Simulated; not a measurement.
# BPd4: balancing the decomposition

All numbers below come from an electronic-structure code, DFT PBE, scalar-relativistic, plane waves, PAW. Settings: cutoff 420 eV, Γ-centred meshes spaced at most about 0.3 Å⁻¹, and about 0.25 Å⁻¹ or finer for metals (2π included), Gaussian smearing. No spin polarisation.

Formation energies are uncorrected and refer to the elements' standard structures at the same level.

Temperature and zero-point effects are left out.

A trial structure of BPd4 (reached from: MnGa4 type (Im-3m); relaxed: space group Im-3m (No. 229), a = 5.303 Å) has a formation energy of 0.112 eV/atom. At its composition the lowest mixture among the elements and 6 reference phases computed alike (others may be missing) consists of these:

| phase | source | ΔE_f (eV/atom) |
| --- | --- | --- |
| BPd5 (P2_1/c) | Materials Project | -0.223 |
| BPd3 (Pnma) | COD | -0.262 |

Q: Write the balanced decomposition and find its energy per atom, per formula unit and per mole of formula units.

A: Balancing B and Pd gives 2 BPd4 → BPd5 + BPd3. The left side holds 10 atoms, and the products take 6/10 (BPd5) and 4/10 (BPd3) of them. The mixture therefore lies at 6/10 × (-0.223) + 4/10 × (-0.262) = -0.239 eV/atom. The reaction energy is -0.239 − (0.112) = -0.351 eV/atom. Times 5 atoms that is -1.755 eV per BPd4, and times 96.485 it is -169 kJ per mole of BPd4. Decomposition is downhill, so the trial structure is unstable against this mixture.
